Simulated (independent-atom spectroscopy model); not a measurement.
# X-ray reflectivity of PbS / VO₂ / WO₃ / BaTiO₃ / Si

Model calculation of the specular X-ray reflectivity by Parratt recursion with Névot-Croce roughness and Henke factors; no beam divergence or background; θ is the grazing angle of incidence, not 2θ. Photon energy 6930.3 eV; layers from the top.

| layer | density (g/cm³) | thickness (nm) | roughness of its top (nm) |
| --- | --- | --- | --- |
| PbS | 6.84 | 13.7 | 0.95 |
| VO₂ | 4.47 | 10.5 | 0.52 |
| WO₃ | 6.54 | 4.22 | 0.16 |
| BaTiO₃ | 5.56 | 1.81 | 0.28 |
| Si | 2.33 | substrate | 0.6 |

| θ (°) | log₁₀ R |
| --- | --- |
| 0.09 | -0.03 |
| 0.13 | -0.04 |
| 0.17 | -0.05 |
| 0.21 | -0.07 |
| 0.25 | -0.09 |
| 0.29 | -0.13 |
| 0.33 | -0.18 |
| 0.37 | -0.34 |
| 0.41 | -0.57 |
| 0.45 | -0.70 |
| 0.49 | -1.47 |
| 0.53 | -1.71 |
| 0.57 | -1.48 |
| 0.61 | -2.06 |
| 0.65 | -2.32 |
| 0.69 | -1.81 |
| 0.73 | -1.91 |
| 0.77 | -2.55 |
| 0.81 | -3.43 |
| 0.85 | -2.78 |
| 0.89 | -2.92 |
| 0.93 | -3.34 |
| 0.97 | -3.05 |
| 1.01 | -2.93 |
| 1.05 | -3.22 |
| 1.09 | -3.77 |
| 1.13 | -3.59 |
| 1.17 | -3.56 |
| 1.21 | -4.20 |
| 1.25 | -4.51 |
| 1.29 | -3.62 |
| 1.33 | -3.48 |
| 1.37 | -3.74 |
| 1.41 | -4.63 |
| 1.45 | -4.99 |
| 1.49 | -4.30 |
| 1.53 | -4.38 |
| 1.57 | -5.02 |
| 1.61 | -5.33 |
| 1.65 | -4.71 |
| 1.69 | -4.58 |
| 1.73 | -4.66 |
| 1.77 | -4.80 |
| 1.81 | -5.07 |
| 1.85 | -5.58 |
| 1.89 | -5.72 |
| 1.93 | -5.35 |
| 1.97 | -5.37 |
| 2.01 | -5.77 |
| 2.05 | -5.63 |
| 2.09 | -5.15 |
| 2.13 | -4.98 |
| 2.17 | -5.02 |
| 2.21 | -5.22 |
| 2.25 | -5.45 |
| 2.29 | -5.63 |
| 2.33 | -5.86 |
| 2.37 | -6.34 |
| 2.41 | -7.45 |
| 2.45 | -7.22 |

The reflectivity stays below one half from 0.37° on. Away from its ends the grid shows 11 minima deeper than 0.02 in log₁₀ R, and log₁₀ R is -7.2 at 2.45°.
